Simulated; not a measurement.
GeF4:
```
CELL_PARAMETERS angstrom
     -2.69557     2.69557     2.69557
      2.69557    -2.69557     2.69557
      2.69557     2.69557    -2.69557
ATOMIC_POSITIONS crystal
  Ge 0.00000 0.00000 0.00000
  F  0.00000 0.63778 0.00000
  F  0.36222 0.36222 0.36222
  F  0.63778 0.00000 0.00000
  F  0.00000 0.00000 0.63778
```

Relaxed with r²SCAN. Special points in fractions of this cell's reciprocal vectors: Γ (0.000, 0.000, 0.000); H (0.500, -0.500, 0.500); N (0.000, 0.000, 0.500); P (0.250, 0.250, 0.250).

Task: List the band energies nearest the valence-band maximum at these points for plane-wave PAW r²SCAN.

Result: In eV from the valence-band maximum; about four levels below and three above (degenerate sets whole), none deeper than 8.9 eV; … stands for higher levels left out; points with the same levels are listed once.

```csv
k,below,above
Γ,-0.46 -0.46 -0.36 -0.36 -0.36,6.50 12.91 …
H,-1.14 -1.14 -1.14 0.00 0.00 0.00,9.48 11.84 11.84 11.84
N,-0.57 -0.38 -0.35 -0.17,8.20 11.51 12.93
P,-0.76 -0.76 -0.76 -0.38 -0.38 -0.38,8.30 12.44 12.44 12.44
```

Space group I-43m. The first step of the workflow began from a Materials Project structure, measured or hypothetical; the Crystallography Open Database files this formula in space group No. 217, but the cells were not matched. Whether it is the stable phase at ambient conditions was not checked. Symmetry was held in the r²SCAN relaxation; whether a distortion lowers the energy is not shown. A crystal of weakly bound molecules computed without a dispersion correction: the cell and the soft elastic constants depend strongly on that. Scalar-relativistic: spin–orbit coupling is off unless named, which matters more the heavier the elements.

Potentials: the later of the program's two PAW sets.
